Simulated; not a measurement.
## Property card for AlN

AlN (CsCl type, space group No. 221), a = b = c = 2.586 Å, α = β = γ = 90.00°.

Space group Pm-3m (No. 221), CsCl type; conventional cell a = 2.586 Å, b = 2.586 Å, c = 2.586 Å, α = 90.00°, β = 90.00°, γ = 90.00°.

Method: the unnamed program at the r²SCAN level (PAW). Geometry: relaxed at this level of theory. Other levels are named where they apply.

Cell and energy:

* **Volume per atom**: 8.64 Å³
* **Density**: 3.94 g/cm³
* **Formation energy from the elements (no fitted shifts)**: 0.28 eV/atom

Electronic structure:

- Electronic character: metallic (no gap)
- Density of states at the Fermi level: 0.20 states/eV per atom (mean over ±0.08 eV)

Mechanics:

- Bulk modulus (Birch–Murnaghan fit) = 216 GPa
- Pressure derivative B′ = 4.1
- Elastic constants (relaxed ions, GPa) = C11 = 738, C12 = -45.8, C44 = -162
- Mechanical stability = unstable (C has a negative eigenvalue)

A made-up cell: these elements were put on the sites of a structure type; neither database checked (COD, Materials Project) lists it. It is not the phase usual at ambient conditions (wurtzite, space group No. 186). The r²SCAN relaxation kept the symmetry of its start. As this level gives no gap, shear constants depend on the k-mesh and smearing (Fermi–Dirac, 0.1 eV here). The references are the lowest solids computed at this level, not always the standard phases (solids in place of the gases).

Potentials: the later of the program's two PAW sets.
